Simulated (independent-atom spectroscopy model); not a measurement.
Simulated survey. Each area is atoms × Dirac-Hartree-Slater cross section × dipole angular factor (unpolarised light) × TPP-2M mean free path, with flat transmission and tabulated elemental binding energies, so there are no chemical shifts. The TPP-2M gap parameter is set to 0, which shortens the paths if the solid is an insulator. Listed are full shells bound by more than 14 eV, with kinetic energy above 150 eV and area above 1 % of the strongest (a doublet is listed only if both partners pass the cuts on binding and kinetic energy, and then whole if its stronger partner passes 1 %); Auger lines and the 2s levels of N, O and F are left out, and shallow levels are bands in real solids. Conditions: photon energy 1486.7 eV, 45° between source and analyser; density 4.718 g/cm³.

Problem. Which composition gives this spectrum?

```
binding energy (eV)  relative intensity
               17.0                 1.6
               18.0                 3.0
               27.0                0.57
               94.0                24.9
              187.0                 8.9
              200.0                25.3
              202.0                12.9
              232.0                 2.7
              270.0                24.4
              310.0                 2.7
              360.0               100.0
              371.0                78.2
              708.0                50.5
              743.0                33.2
             1007.0                16.7
             1224.0                 2.7
```

In this model the signal per atom, relative to the largest, is 1.00 for the peak at 360.0, 0.0632 for the peak at 200.0.

A. PaCl₄
B. PaCl₅
C. Pa₂Cl₅
D. Pa₂Cl₃

Solution. A. Assignments: 17.0 Pa 6p3/2, 18.0 Cl 3s, 27.0 Pa 6p1/2, 94.0 Pa 5d, 187.0 Pa 5p3/2, 200.0 Cl 2p3/2, 202.0 Cl 2p1/2, 232.0 Pa 5p1/2, 270.0 Cl 2s, 310.0 Pa 5s, 360.0 Pa 4f7/2, 371.0 Pa 4f5/2, 708.0 Pa 4d5/2, 743.0 Pa 4d3/2, 1007.0 Pa 4p3/2, 1224.0 Pa 4p1/2. Intensity over signal per atom gives Pa 100.0/1.00 ≈ 100, Cl 25.3/0.0632 ≈ 400, in the ratio 1 : 4.
